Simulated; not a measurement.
## ZnS with Te replacing S — gradients around a point defect

Defect: Te replacing S, neutral cell, 54 atoms; a supercell of ZnS (zinc blende type, F-43m) built from an entry of the Crystallography Open Database (COD), with the ions relaxed around the defect (PBE).

```xyz
54
Lattice="0.0000 8.1218 8.1218 8.1218 0.0000 8.1218 8.1218 8.1218 0.0000" Properties=species:S:1:pos:R:3 pbc="T T T"
Zn   -0.1181   -0.1181   -0.1181
Zn    2.8254    2.8254   -0.1181
Zn    5.4145    5.4145   -0.0052
Zn    2.8254   -0.1181    2.8254
Zn    5.4207    2.7057    2.7057
Zn    8.1233    5.4083    2.7057
Zn    5.4145   -0.0052    5.4145
Zn    8.1233    2.7057    5.4083
Zn   10.8342    5.4145    5.4145
Zn   -0.1181    2.8254    2.8254
Zn    2.7057    5.4207    2.7057
Zn    5.4083    8.1233    2.7057
Zn    2.7057    2.7057    5.4207
Zn    5.4145    5.4145    5.4145
Zn    8.1233    8.1233    5.4207
Zn    5.4083    2.7057    8.1233
Zn    8.1233    5.4207    8.1233
Zn   10.8308    8.1200    8.1200
Zn   -0.0052    5.4145    5.4145
Zn    2.7057    8.1233    5.4083
Zn    5.4145   10.8342    5.4145
Zn    2.7057    5.4083    8.1233
Zn    5.4207    8.1233    8.1233
Zn    8.1200   10.8308    8.1200
Zn    5.4145    5.4145   10.8342
Zn    8.1200    8.1200   10.8308
Zn   10.8308   10.8308   10.8308
Te    1.3536    1.3536    1.3536
S     4.0904    4.0904    1.3624
S     6.7386    6.7386    1.3624
S     4.0904    1.3624    4.0904
S     6.7678    4.0612    4.0612
S     9.4666    6.7386    4.0904
S     6.7386    1.3624    6.7386
S     9.4666    4.0904    6.7386
S    12.1838    6.7670    6.7670
S     1.3624    4.0904    4.0904
S     4.0612    6.7678    4.0612
S     6.7386    9.4666    4.0904
S     4.0612    4.0612    6.7678
S     6.7678    6.7678    6.7678
S     9.4754    9.4754    6.7704
S     6.7386    4.0904    9.4666
S     9.4754    6.7704    9.4754
S    12.1804    9.4754    9.4754
S     1.3624    6.7386    6.7386
S     4.0904    9.4666    6.7386
S     6.7670   12.1838    6.7670
S     4.0904    6.7386    9.4666
S     6.7704    9.4754    9.4754
S     9.4754   12.1804    9.4754
S     6.7670    6.7670   12.1838
S     9.4754    9.4754   12.1804
S    12.1838   12.1838   12.1838
```

Atom numbers follow the list; atoms alike are taken as one site, whose name carries the number of the first.

The defect sits at fractional position (0.0833, 0.0833, 0.0833).

Computed with an electronic-structure code: DFT, PBE, plane waves and PAW (field gradients read without the response of the frozen cores, which leaves them typically 4 to 6 % off), scalar-relativistic, 420 eV cutoff, Γ-centred 3×3×3 k-points, Fermi–Dirac smearing 0.01 eV.

Conventions: |V_zz| ≥ |V_yy| ≥ |V_xx|, η = (V_xx − V_yy)/V_zz, C_Q = eQV_zz/h.

Moments used: Q(67Zn) = 122.0 mb; Q(33S) = -69.40 mb. A dash for C_Q marks nuclei without such a moment.

Q: What gradients do the nuclei at and around the defect feel?

A: The run is not spin-polarised.

| site | atoms alike | distance (Å) | V_zz (10²¹ V/m²) | η | C_Q (MHz) |
| --- | --- | --- | --- | --- | --- |
| Te | 1 | 0.00 | 0.00 | – | – |
| Zn1 | 4 | 2.55 | 0.72 | 0.00 | 2.11 |
| S29 | 12 | 3.87 | -1.64 | 0.56 | 2.75 |
| Zn5 | 12 | 4.49 | 0.22 | 0.28 | 0.639 |
| S42 | 6 | 5.42 | 0.023 | 0.31 | -0.039 |
| Zn3 | 6 | 5.90 | 0.62 | 0.36 | 1.82 |
| S32 | 4 | 6.63 | 0.14 | 0.00 | -0.237 |
| S36 | 4 | 6.63 | 0.19 | 0.00 | -0.317 |
| Zn18 | 4 | 7.03 | -0.048 | 0.00 | -0.142 |
| Zn14 | 1 | 7.03 | 0.00 | – | 0 |

In the pure host every site is cubic and has no gradient, so all of these come from the defect and its images; values under about 0.05 can also be noise of the relaxation.

The impurity has 4 Zn at 2.55 Å.

The defect repeats with the cell of 54 atoms, so it feels its images. Zn3, S32, S36, Zn18 and Zn14 lie about as near to a second image as to the first, so V_zz and η there (zeros too) aren't those beside a lone defect. The relaxation keeps the site symmetry -43m of the start, so the impurity can't leave its site; a start off the site could end lower. Without spin–orbit coupling the gradients at and beside Te can be off by some per cent, at some sites by more.

Cost: the run behind this (54 atoms in its input) needed 3.6 min on 4 threads of Intel Xeon Platinum 8375C (Ice Lake), with a peak memory of 6.4 GiB. The command was `dft run input.yaml --threads 4 --pin off --max-ram 8192MiB --backend cpu --events-out ev --progress --plain --runs-dir out`. The machine was shared, so the time is rough. The program was a development build.
